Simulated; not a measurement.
Relaxed-ion elastic tensor of LaN (zinc blende, F-43m) in GPa (Voigt order), PBEsol (plane waves, PAW); density 5.95 g/cm³, 21.33 Å³ per atom.

```json
[
 {"": "1", "1": "104", "2": "86.0", "3": "86.0", "4": "0.0", "5": "0.0", "6": "0.0"},
 {"": "2", "1": "86.0", "2": "104", "3": "86.0", "4": "0.0", "5": "0.0", "6": "0.0"},
 {"": "3", "1": "86.0", "2": "86.0", "3": "104", "4": "0.0", "5": "0.0", "6": "0.0"},
 {"": "4", "1": "0.0", "2": "0.0", "3": "0.0", "4": "30.4", "5": "0.0", "6": "0.0"},
 {"": "5", "1": "0.0", "2": "0.0", "3": "0.0", "4": "0.0", "5": "30.4", "6": "0.0"},
 {"": "6", "1": "0.0", "2": "0.0", "3": "0.0", "4": "0.0", "5": "0.0", "6": "30.4"}
]
```

Is the crystal mechanically stable?

Yes: the smallest eigenvalue of C is 17.6 GPa.

Work out the Voigt, Reuss and Hill averages.

K_V = 91.8, K_R = 91.8, K_H = 91.8; G_V = 21.8, G_R = 15.4, G_H = 18.6 GPa.

Give Young's modulus, Poisson's ratio, Pugh's ratio and the universal anisotropy index.

E = 9KG/(3K + G) = 52.2 GPa; ν = 0.41; K/G = 4.94 (ductile by the Pugh limit of 1.75); A_U = 5G_V/G_R + K_V/K_R − 6 = 2.09.

Estimate the sound speeds and the Debye temperature.

v_l = √((K + 4G/3)/ρ) = 4430 m/s, v_t = √(G/ρ) = 1770 m/s, mean 2000 m/s; Θ = (h/k)(3n/4πV)^(1/3) v_m = 215 K.

Give the Zener ratio and Young's modulus along [100], [110] and [111].

A = 2C44/(C11 − C12) = 3.45; 1/E = S11 − 2(S11 − S12 − S44/2)Γ with Γ = 0, 1/4, 1/3 gives 25.6, 53.0, 82.2 GPa.

Solve the Christoffel equation for the three sound speeds along [100], [110], [111].

Eigenvalues of C_ijkl n_j n_l equal ρv² (piezoelectric stiffening left out). In km/s, slowest first: [100] 2.26, 2.26, 4.17; [110] 1.22, 2.26, 4.59; [111] 1.64, 1.64, 4.72.

The start of the workflow was typed in or built on a structure type; neither database checked (COD, Materials Project) lists it. COD files the formula under space group No. 225, so this cell is another polymorph or a model. Whether it is the stable phase at ambient conditions was not checked. Symmetry was held in the PBEsol relaxation; phonons on a q-mesh show no instability. Spin–orbit coupling is left out wherever it is not named.

Potentials: the earlier of the program's two PAW sets. The files were generated under PBE; for other functionals the program regenerates the frozen cores, and for LDA and PBEsol the local potential too.
